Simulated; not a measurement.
Input:

CsPbCl3:
```
CsPbCl3
1.0
    5.70620     0.00000     0.00000
    0.00000     5.70620     0.00000
    0.00000     0.00000     5.70620
Cs Pb Cl
1 1 3
Direct
  0.00000   0.00000   0.00000
  0.50000   0.50000   0.50000
  0.00000   0.50000   0.50000
  0.50000   0.50000   0.00000
  0.50000   0.00000   0.50000
```

This is the HSE06-relaxed structure.

All from plane-wave PAW HSE06, unless another level is named. Estimate the gap with spin–orbit coupling.

1.54 eV (at the special points and the edges found without it).

And the band gap?

2.86 eV (direct).

Give the valence-band maximum.

at R.

Space group Pm-3m (cubic perovskite). This is a known high-temperature phase of the composition, computed here at zero pressure and temperature. The HSE06 relaxation kept the symmetry of its start; whether a distortion lowers the energy is not shown. The hybrid was solved on a coarse mesh, the path and, where they were found, the r²SCAN edge points; its band edges are the extreme levels among these. Scalar-relativistic: spin–orbit coupling is off unless named, which matters more the heavier the elements.

Potentials: the later of the program's two PAW sets.
